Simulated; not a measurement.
TlCl (CsCl type)

```
CELL_PARAMETERS angstrom
      7.80012     0.00000     0.00000
      3.90006     3.90006     0.00000
      0.00000     0.00000     3.90006
ATOMIC_POSITIONS crystal
  Tl 0.00000 0.00000 0.00000
  Tl 0.50000 0.00000 0.00000
  Cl 0.00000 0.50000 0.50000
  Cl 0.50000 0.50000 0.50000
```

A phonon eigenvector at M = (0.5, 0.5, 0.0) is frozen into this cell: atom i moves by Q times the vector below, so Q is the largest atomic displacement, in Å. The cell is held. (q is in reciprocal vectors of the primitive cell; the cell shown is doubled to hold the pattern.)

```json
[
 {"atom": "Tl1", "x": "0.000", "y": "0.000", "z": "1.000"},
 {"atom": "Tl2", "x": "0.000", "y": "0.000", "z": "-1.000"}
]
```

Atoms not listed stay in place.

Computed with PBE (plane waves to 420 eV, PAW, scalar-relativistic). k mesh 9×9×9 (Γ-centred), Fermi-Dirac smearing 0.05 eV. The energy includes the smearing's −TS. Spin-orbit coupling is left out, though Tl is heavy. TlCl was relaxed with its symmetry unable to fall. ΔE is measured from the undisplaced structure.

Successive frames, forces in eV/Å:

```
frame         ΔE (meV/cell)                F on Tl1                F on Tl2               F on Cl3               F on Cl4
------------  -------------  ----------------------  ----------------------  ---------------------  ---------------------
Q = 0.110 Å            -2.3   (0.000, 0.000, 0.019)  (0.000, 0.000, -0.019)  (0.000, 0.000, 0.000)  (0.000, 0.000, 0.000)
Q = 0.000 Å             0.0   (0.000, 0.000, 0.000)   (0.000, 0.000, 0.000)  (0.000, 0.000, 0.000)  (0.000, 0.000, 0.000)
Q = -0.110 Å           -2.3  (0.000, 0.000, -0.019)   (0.000, 0.000, 0.019)  (0.000, 0.000, 0.000)  (0.000, 0.000, 0.000)
Q = -0.220 Å           -7.3  (0.000, 0.000, -0.022)   (0.000, 0.000, 0.022)  (0.000, 0.000, 0.000)  (0.000, 0.000, 0.000)
```

**Question.** What are the energy and the forces in the next frame, Q = -0.330 Å?

**Answer.** ΔE (meV/cell) = -9.9.

```tsv
atom	Fx	Fy	Fz
Tl1	0.000	0.000	0.004
Tl2	0.000	0.000	-0.004
Cl3	0.000	0.000	0.000
Cl4	0.000	0.000	0.000
```

(For displaced atoms, the force is minus the slope of the energy, and its curvature is a force constant, which sets phonon frequencies.)
